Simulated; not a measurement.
Input:

Input:
```yaml
crystal:
  lattice:
    - [0.0, 3.8871528893, 3.9658907508]
    - [3.8846747136, 0.0, 3.9658907508]
    - [3.8846747136, 3.8871528893, 0.0]
  atoms:
    - { symbol: Ga, position: [0.7501539992, 0.7501539992, 0.2498460008] }
    - { symbol: Ga, position: [0.2498460008, 0.2498460008, 0.7501539992] }
    - { symbol: Pt, position: [0.7932825718, 0.2067174282, 0.7932825718] }
    - { symbol: Pt, position: [0.2067174282, 0.7932825718, 0.2067174282] }
    - { symbol: Pt, position: [0.2933916908, 0.7066083092, 0.7066083092] }
    - { symbol: Pt, position: [0.7066083092, 0.2933916908, 0.2933916908] }
    - { symbol: Pt, position: [0.25, 0.25, 0.25] }
    - { symbol: Pt, position: [0.75, 0.75, 0.75] }
kpoints:
  mp_grid: { grid: [9, 9, 9] }
hamiltonian:
  xc: r2scan
  pseudopotentials: { paw: { folder: ./paw }, kind: paw }
scf:
  occupations: { method: gaussian, width: 0.1 }
relax:
  f_tol: 0.01
  max_steps: 60
  cell: { stress_tol: 0.015 }
output: { eigenvalues: true }
```

Output (shortened):

```
Pseudopotential: Ga, paw, valence charge 13
Pseudopotential: Pt, paw, valence charge 18
Functional definition: r2SCAN
Crystal: 8 atoms, lattice volume = 119.772 Å³
Basis set: ecut = 500 eV, 3047 PW (Γ), exchange–correlation on 180×180×180 points (64 copies of the dense FFT grid, shifted against one another)
Bands: 81, of which v1, the nominal top of the filled ones, is band 67 counted from 1 (66 counted from 0)
Symmetry: 8 space group operations
Space group: Fmmm (ITA 69), of the structure as read, at distance tolerance 4.9e-5 Å
k-points: 125 of 729
SCF iter   1: F=—  HF=-82816.862945 eV  |F-HF|=—  |Δ(HF+E_count)|=         —  Δρ=9.93e-2  dr2=1.32e1  dr2_τ=5.86e-1  ethr=3.10e-3  ⟨swp⟩=5.1  Hψ=31662  notcnv=0  defer=229
preconditioner: auto → Kerker (q_TF=auto, 2.780 Å⁻¹)
SCF iter   2: F=—  HF=-82814.040004 eV  |F-HF|=—  |Δ(HF+E_count)|=    2.82e0  Δρ=4.03e-2  dr2=1.86e0  dr2_τ=2.40e-1  ethr=3.10e-3  ⟨swp⟩=2.0  Hψ=18011  notcnv=0  defer=864
SCF iter   3: F=—  HF=-82813.919063 eV  |F-HF|=—  |Δ(HF+E_count)|=   1.21e-1  Δρ=1.56e-2  dr2=2.44e-1  dr2_τ=5.27e-3  ethr=1.39e-3  ⟨swp⟩=2.0  Hψ=15581  notcnv=0  defer=864
SCF iter   4: F=—  HF=-82813.885879 eV  |F-HF|=—  |Δ(HF+E_count)|=   3.32e-2  Δρ=4.35e-3  dr2=2.23e-2  dr2_τ=1.44e-3  ethr=1.82e-4  ⟨swp⟩=2.0  Hψ=15953  notcnv=0  defer=865
SCF iter   5: F=—  HF=-82813.888803 eV  |F-HF|=—  |Δ(HF+E_count)|=   2.92e-3  Δρ=1.57e-3  dr2=3.03e-3  dr2_τ=1.72e-4  ethr=1.67e-5  ⟨swp⟩=2.0  Hψ=14354  notcnv=0  defer=865
SCF iter   6: F=—  HF=-82813.890102 eV  |F-HF|=—  |Δ(HF+E_count)|=   1.30e-3  Δρ=6.29e-4  dr2=1.00e-3  dr2_τ=4.54e-5  ethr=2.26e-6  ⟨swp⟩=2.0  Hψ=14668  notcnv=0  defer=865
SCF iter   7: F=—  HF=-82813.889955 eV  |F-HF|=—  |Δ(HF+E_count)|=   1.47e-4  Δρ=1.99e-4  dr2=5.09e-5  dr2_τ=6.93e-6  ethr=7.46e-7  ⟨swp⟩=2.0  Hψ=13405  notcnv=0  defer=865
SCF iter   8: F=—  HF=-82813.890189 eV  |F-HF|=—  |Δ(HF+E_count)|=   2.34e-4  Δρ=1.37e-4  dr2=2.96e-5  dr2_τ=4.94e-6  ethr=3.80e-8  ⟨swp⟩=2.0  Hψ=14232  notcnv=0  defer=865
SCF iter  11: F=-82813.890188 eV  HF=-82813.890188 eV  |F-HF|=7.68e-9  |Δ(HF+E_count)|=   1.09e-7  Δρ=2.95e-6  dr2=1.21e-8  dr2_τ=1.85e-10  ethr=7.46e-11  ⟨swp⟩=9.7  Hψ=44122  notcnv=0
SCF 1 converged in 11 iterations: F = -82813.890188 eV  dr2 = 1.21e-8
relax step   1: F+E_penalty+E_count = -82813.89018812 eV  Δ(F+E_penalty+E_count) = +0.000e0 eV  max|allowed force component| = 8.391e-3 eV/Å  Δτ_max = 0.0000 Å  P = -0.011 GPa  Ω = 119.772 Å³  (11 SCF iters, dr2 threshold 1.00e-7 eV, accepted)
Crystal: 8 atoms, lattice volume = 119.793 Å³
iter 1 solved again at ethr=1.30e-8 eV; its pass at ethr=3.10e-3 eV (dr2=1.75e-5 eV) is discarded
SCF iter   1: F=—  HF=-82813.889899 eV  |F-HF|=—  |Δ(HF+E_count)|=         —  Δρ=1.64e-4  dr2=1.28e-5  dr2_τ=6.73e-4  ethr=1.30e-8  ⟨swp⟩=3.0  Hψ=38660  notcnv=0
preconditioner: auto → Kerker (q_TF=auto, 2.780 Å⁻¹)
SCF iter   2: F=—  HF=-82813.890231 eV  |F-HF|=—  |Δ(HF+E_count)|=   3.32e-4  Δρ=9.88e-5  dr2=4.98e-6  dr2_τ=4.55e-7  ethr=9.55e-9  ⟨swp⟩=2.0  Hψ=18544  notcnv=0
SCF iter   3: F=—  HF=-82813.890232 eV  |F-HF|=—  |Δ(HF+E_count)|=   7.02e-7  Δρ=4.90e-5  dr2=1.33e-6  dr2_τ=1.29e-7  ethr=3.72e-9  ⟨swp⟩=1.9  Hψ=14723  notcnv=0
SCF iter   4: F=—  HF=-82813.890233 eV  |F-HF|=—  |Δ(HF+E_count)|=   4.92e-7  Δρ=9.41e-6  dr2=1.43e-7  dr2_τ=3.47e-8  ethr=9.90e-10  ⟨swp⟩=2.0  Hψ=15491  notcnv=0
SCF iter   5: F=-82813.890233 eV  HF=-82813.890233 eV  |F-HF|=6.98e-10  |Δ(HF+E_count)|=   4.63e-9  Δρ=4.11e-6  dr2=1.67e-8  dr2_τ=2.58e-9  ethr=1.87e-11  ⟨swp⟩=2.7  Hψ=35741  notcnv=0
SCF 2 converged in 5 iterations: F = -82813.890233 eV  dr2 = 1.67e-8
relax step   2: F+E_penalty+E_count = -82813.89023253 eV  Δ(F+E_penalty+E_count) = -4.441e-5 eV  max|allowed force component| = 3.527e-3 eV/Å  Δτ_max = 0.0011 Å  P = -0.034 GPa  Ω = 119.793 Å³  energy of the carried Pulay correction = -8.496e-6 eV  (5 SCF …
Crystal: 8 atoms, lattice volume = 119.753 Å³
iter 1 solved again at ethr=1.09e-8 eV; its pass at ethr=3.10e-3 eV (dr2=1.45e-5 eV) is discarded
SCF iter   1: F=—  HF=-82813.889820 eV  |F-HF|=—  |Δ(HF+E_count)|=         —  Δρ=1.34e-4  dr2=1.46e-5  dr2_τ=4.85e-4  ethr=1.09e-8  ⟨swp⟩=2.2  Hψ=36339  notcnv=0
preconditioner: auto → Kerker (q_TF=auto, 2.780 Å⁻¹)
SCF iter   2: F=—  HF=-82813.890043 eV  |F-HF|=—  |Δ(HF+E_count)|=   2.23e-4  Δρ=8.28e-5  dr2=4.16e-6  dr2_τ=3.92e-7  ethr=1.09e-8  ⟨swp⟩=2.0  Hψ=18540  notcnv=0
SCF iter   3: F=—  HF=-82813.890259 eV  |F-HF|=—  |Δ(HF+E_count)|=   2.16e-4  Δρ=4.05e-5  dr2=1.27e-6  dr2_τ=9.87e-8  ethr=3.11e-9  ⟨swp⟩=2.1  Hψ=11579  notcnv=0
SCF iter   4: F=—  HF=-82813.890259 eV  |F-HF|=—  |Δ(HF+E_count)|=   2.87e-7  Δρ=8.80e-6  dr2=8.47e-8  dr2_τ=1.68e-8  ethr=9.51e-10  ⟨swp⟩=2.0  Hψ=15505  notcnv=0
SCF iter   5: F=—  HF=-82813.890259 eV  |F-HF|=—  |Δ(HF+E_count)|=   2.11e-8  Δρ=4.14e-6  dr2=2.37e-8  dr2_τ=9.67e-10  ethr=6.32e-11  ⟨swp⟩=2.5  Hψ=15374  notcnv=0
SCF iter   6: F=—  HF=-82813.890259 eV  |F-HF|=—  |Δ(HF+E_count)|=   1.28e-9  Δρ=1.96e-6  dr2=6.57e-9  dr2_τ=4.65e-10  ethr=1.77e-11  ⟨swp⟩=2.4  Hψ=14317  notcnv=0
SCF iter   7: F=-82813.890259 eV  HF=-82813.890259 eV  |F-HF|=9.60e-10  |Δ(HF+E_count)|=  3.49e-10  Δρ=7.72e-7  dr2=1.35e-9  dr2_τ=1.57e-10  ethr=3.61e-12  ⟨swp⟩=4.0  Hψ=28569  notcnv=0
SCF 3 converged in 7 iterations: F = -82813.890259 eV  dr2 = 1.35e-9
relax step   3: F+E_penalty+E_count = -82813.89025879 eV  Δ(F+E_penalty+E_count) = -2.625e-5 eV  max|allowed force component| = 9.961e-4 eV/Å  Δτ_max = 0.0010 Å  P = +0.053 GPa  Ω = 119.753 Å³  energy of the carried Pulay correction = +1.208e-5 eV  (7 SCF …
Crystal: 8 atoms, lattice volume = 119.780 Å³
iter 1 solved again at ethr=1.70e-9 eV; its pass at ethr=3.10e-3 eV (dr2=2.28e-6 eV) is discarded
SCF iter   1: F=—  HF=-82813.890209 eV  |F-HF|=—  |Δ(HF+E_count)|=         —  Δρ=5.26e-5  dr2=2.51e-6  dr2_τ=7.61e-5  ethr=1.70e-9  ⟨swp⟩=2.8  Hψ=37469  notcnv=0
preconditioner: auto → Kerker (q_TF=auto, 2.780 Å⁻¹)
SCF iter   2: F=—  HF=-82813.890251 eV  |F-HF|=—  |Δ(HF+E_count)|=   4.17e-5  Δρ=2.91e-5  dr2=5.81e-7  dr2_τ=1.55e-7  ethr=1.70e-9  ⟨swp⟩=2.0  Hψ=18541  notcnv=0
SCF iter   3: F=—  HF=-82813.890251 eV  |F-HF|=—  |Δ(HF+E_count)|=   4.35e-8  Δρ=1.80e-5  dr2=2.35e-7  dr2_τ=1.69e-8  ethr=4.34e-10  ⟨swp⟩=1.0  Hψ=10126  notcnv=0
SCF iter   4: F=-82813.890251 eV  HF=-82813.890251 eV  |F-HF|=1.26e-8  |Δ(HF+E_count)|=   3.73e-8  Δρ=3.56e-6  dr2=1.01e-8  dr2_τ=2.26e-9  ethr=8.49e-12  ⟨swp⟩=3.0  Hψ=42203  notcnv=0
SCF 4 converged in 4 iterations: F = -82813.890251 eV  dr2 = 1.01e-8
relax step   4: F+E_penalty+E_count = -82813.89025064 eV  Δ(F+E_penalty+E_count) = +8.145e-6 eV  max|allowed force component| = 3.175e-4 eV/Å  Δτ_max = 0.0004 Å  P = +0.001 GPa  Ω = 119.780 Å³  energy of the carried Pulay correction = -1.979e-6 eV  (4 SCF …
Crystal: 8 atoms, lattice volume = 119.780 Å³
iter 1 solved again at ethr=3.55e-8 eV; its pass at ethr=3.10e-3 eV (dr2=4.75e-5 eV) is discarded
SCF iter   1: F=—  HF=-82813.889925 eV  |F-HF|=—  |Δ(HF+E_count)|=         —  Δρ=1.15e-4  dr2=2.89e-7  dr2_τ=6.22e-9  ethr=3.55e-8  ⟨swp⟩=3.9  Hψ=61793  notcnv=0
preconditioner: auto → Kerker (q_TF=auto, 2.780 Å⁻¹)
SCF iter   2: F=—  HF=-82813.890216 eV  |F-HF|=—  |Δ(HF+E_count)|=   2.92e-4  Δρ=5.84e-5  dr2=7.28e-8  dr2_τ=1.41e-6  ethr=2.16e-10  ⟨swp⟩=2.0  Hψ=15217  notcnv=0
SCF iter   3: F=—  HF=-82813.890247 eV  |F-HF|=—  |Δ(HF+E_count)|=   3.05e-5  Δρ=2.61e-6  dr2=1.36e-9  dr2_τ=1.89e-9  ethr=5.43e-11  ⟨swp⟩=2.0  Hψ=15532  notcnv=0
SCF iter   4: F=—  HF=-82813.890247 eV  |F-HF|=—  |Δ(HF+E_count)|=   4.26e-8  Δρ=7.83e-7  dr2=2.31e-10  dr2_τ=4.49e-11  ethr=1.02e-12  ⟨swp⟩=2.0  Hψ=15462  notcnv=0
SCF iter   5: F=—  HF=-82813.890247 eV  |F-HF|=—  |Δ(HF+E_count)|=   3.43e-9  Δρ=2.28e-7  dr2=3.40e-11  dr2_τ=5.06e-12  ethr=1.00e-12  ⟨swp⟩=2.0  Hψ=14655  notcnv=0
SCF iter   6: F=-82813.890247 eV  HF=-82813.890247 eV  |F-HF|=4.37e-11  |Δ(HF+E_count)|=  1.60e-10  Δρ=6.22e-8  dr2=4.16e-12  dr2_τ=4.79e-13  ethr=1.00e-12  ⟨swp⟩=5.1  Hψ=41036  notcnv=0
SCF 5 converged in 6 iterations: F = -82813.890247 eV  dr2 = 4.16e-12
relax step   5: F+E_penalty+E_count = -82813.89024692 eV  Δ(F+E_penalty+E_count) = +3.724e-6 eV  max|allowed force component| = 3.358e-4 eV/Å  Δτ_max = 0.0000 Å  P = +0.001 GPa  Ω = 119.780 Å³  stress off target by 7.33e-3 GPa  SCF on the basis re-selected at …
basis re-selected at this cell: Δ(F+E_penalty+E_count) = +3.724e-6 eV, ΔP = +0.000 GPa vs the last step
the relaxation is at rest under the 8 symmetry operations that the run kept from its start: a minimum is not shown …
SCF converged after 6 iterations
Free energy (F): -82813.890247 eV
Harris-Foulkes:  -82813.890247 eV  (|F-HF|=4.37e-11)
Internal energy: -82813.865660 eV  (E = F + TS)
E sigma→0 (E₀):  -82813.877953 eV
Entropy (-TS):   -0.024587 eV (-3.073 meV/atom)
Fermi energy:    20.514354 eV
--- Per-component energies (eV) ---
  E_band       = -956.468973
  E_kinetic    = 3813.374606
  E_local      = -10962.541705  (includes V_loc(G=0)·N_el)
  E_nonlocal   = 1052.124926
  E_hartree    = 4886.274148
  E_xc         = -1439.420453
  E_vxc        = -1920.519807  (∫ρ·V_xc dr)
  E_paw        = -61076.222619  (= ΣΔE_a)
  E_vpaw       = -2837.574250  (= ΣTr[D̂ρ^β])
  E_aug_tail   = 0.004403  (compensation charges beyond the density's cutoff)
  E_vtau       = 126.114501  (kinetic-family band-sum trace: ∫τ·v_τ [+ j·A + Jᵃ·Aᵃ] dr)
  E_ewald      = -19084.763133
  E_core_change = -2.695833  (= ΣΔE_core)
  E_smearing   = -0.024587  (= −TS)
  E_closure    =  0.000000  (closes the sum)
  Σ components = -82813.890247   (vs F -82813.890247, Δ=0.00e0)
  [band-id]    e_kinetic+e_local+e_nonlocal+2·e_hartree+e_vxc+e_vpaw+e_augmentation_tail+e_vtau = -956.469030   (vs E_band -956.468973, Δ=-5.69e-5)
--- Forces (eV/Å), atoms counted from 1 ---
  atom   1  Ga     0.00000000     0.00000000     0.00003271
  atom   2  Ga     0.00000000     0.00000000    -0.00003271
  atom   3  Pt     0.00000000     0.00033583     0.00000000
  atom   4  Pt     0.00000000    -0.00033583     0.00000000
  atom   5  Pt     0.00006037     0.00000000     0.00000000
  atom   6  Pt    -0.00006037     0.00000000     0.00000000
  atom   7  Pt     0.00000000     0.00000000     0.00000000
  atom   8  Pt     0.00000000     0.00000000     0.00000000
  max |Σ_I F_I| component: 0.0 eV/Å
--- Stress (GPa, compression-positive) ---
       -0.001066       0.000000       0.000000
        0.000000      -0.003607       0.000000
        0.000000       0.000000       0.007332
  P = ⅓ Tr σ = 0.0009 GPa (0.009 kbar)
--- Band table (eV; the first three rows and the last of 125) ---
  k-point 0: bands = ["-79.9418", "-79.9248", "-79.9248", "-79.9140", "-79.8877", "-79.8831", "-33.7316", "-33.6719", "-33.6292", "-33.6292", "-33.6286", "-33.6286", "-33.6065", "-33.5094", "-33.4270", "-33.4270", "-33.3503", "-33.3487", "-33.3487", …
  k-point 1: bands = ["-79.9412", "-79.9252", "-79.9245", "-79.9143", "-79.8877", "-79.8834", "-33.7246", "-33.6674", "-33.6304", "-33.6294", "-33.6213", "-33.6211", "-33.5978", "-33.5102", "-33.4315", "-33.4262", "-33.3568", "-33.3534", "-33.3517", …
  k-point 2: bands = ["-79.9395", "-79.9264", "-79.9236", "-79.9153", "-79.8876", "-79.8840", "-33.7070", "-33.6595", "-33.6244", "-33.6213", "-33.6062", "-33.6048", "-33.5748", "-33.5133", "-33.4445", "-33.4232", "-33.3798", "-33.3712", "-33.3683", …
  k-point 124: bands = ["-79.9367", "-79.9254", "-79.9245", "-79.9143", "-79.8878", "-79.8875", "-33.6102", "-33.6018", "-33.5929", "-33.5777", "-33.5653", "-33.5464", "-33.5351", "-33.5177", "-33.4671", "-33.4491", "-33.4418", "-33.4368", "-33.4330", …
--- Relaxed structure (4 steps of the walk, 4 accepted, 1 SCFs on fresh bases) ---
  F+E_penalty+E_count = -82813.89024692 eV   max|allowed force component| = 3.358e-4 eV/Å   (the final SCF, on the basis selected at the relaxed cell)
  cell:  # Å, volume = 119.7801 Å³
    - [0.0, 3.887081758991586, 3.963937890196428]
    - [3.8869080104038685, 0.0, 3.963937890196428]
    - [3.8869080104038685, 3.887081758991586, 0.0]
  atoms:
    - { symbol: Ga, position: [0.7500076508354163, 0.7500076508354163, 0.24999234916458368] }
    - { symbol: Ga, position: [0.24999234916458374, 0.24999234916458374, 0.7500076508354163] }
    - { symbol: Pt, position: [0.7936035946774108, 0.20639640532258918, 0.7936035946774109] }
    - { symbol: Pt, position: [0.20639640532258924, 0.7936035946774107, 0.2063964053225893] }
    - { symbol: Pt, position: [0.29361161974168937, 0.7063883802583106, 0.7063883802583106] }
    - { symbol: Pt, position: [0.7063883802583106, 0.29361161974168937, 0.29361161974168937] }
    - { symbol: Pt, position: [0.25, 0.25, 0.25] }
    - { symbol: Pt, position: [0.75, 0.75, 0.7500000000000002] }
```

Cost: roughly 13 core-minutes on shared cores.

The relaxed cell is I4/mcm within a loose tolerance; the start was slightly distorted from it, so the run read and held only Fmmm. The first step of the workflow began from a Materials Project structure, measured or hypothetical; the Crystallography Open Database copy checked does not list it. COD files the formula under space group No. 127, so this cell is another polymorph or a model. Its standing as an ambient phase is unchecked. Symmetry was held in the r²SCAN relaxation; whether a distortion lowers the energy is not shown. No spin polarisation was allowed. Scalar-relativistic: spin–orbit coupling is off unless named, which matters more the heavier the elements.

Potentials: the earlier of the program's two PAW sets. The files were generated under PBE; for other functionals the program regenerates the frozen cores, and for LDA and PBEsol the local potential too.

The program is a plane-wave DFT code.
